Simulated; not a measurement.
## TiSi₆Mo₂: computed properties

All numbers below come from DFT PBE, scalar-relativistic, plane waves, PAW.

Plane waves to 420 eV, a k mesh through Γ of 10×10×10 on the computed 9-atom cell and Gaussian smearing (0.10 eV); no spin polarisation.

The structure is relaxed at this level of theory with its symmetry kept, and needn't be the ground state of this composition.

Space group Fmmm (No. 69). a = 4.572 Å, b = 7.954 Å, c = 13.648 Å, α = 90.00°, β = 90.00°, γ = 90.00°
```tsv
atom	site	symmetry	x	y	z
Ti	4a	mmm	0.0000	0.0000	0.0000
Si	8h	m2m	0.0000	0.6678	0.0000
Si	16m	m..	0.5000	0.6659	0.8330
Mo	8i	mm2	0.5000	0.0000	0.8334
```

```json
{
  "Space group": "Fmmm (No. 69)",
  "Volume per atom": "13.79 Å³",
  "Formation energy from the elements' standard states (uncorrected)": "-0.464 eV/atom",
  "Kohn–Sham band gap": "none (metal)",
  "Density of states at the Fermi level": "3.1 states/eV per cell",
  "Orbital (Löwdin) character within 0.5 eV of the Fermi level": "Ti 3d 39 %, Mo 4d 32 %, Si 3p 22 %",
  "Bader charge by site (e)": "Ti (1 in the cell) 1.16, Si (2 in the cell) -0.35, Si (4 in the cell) -0.20, Mo (2 in the cell) 0.17"
}
```

The cell was found from a structure generator's guess, not taken from experiment. Löwdin shares on free-atom orbitals overweight diffuse shells.

Wall time of the runs with 9 atoms in the input, where recorded: PBE single point, 6.7 min; PBE cell relaxation, 7.2 min. They ran on one thread of Intel Xeon Platinum 8259CL (Skylake/Cascade Lake). Each time covers all that its run computed. The hosts were shared, so the times are rough. The program was a development build.
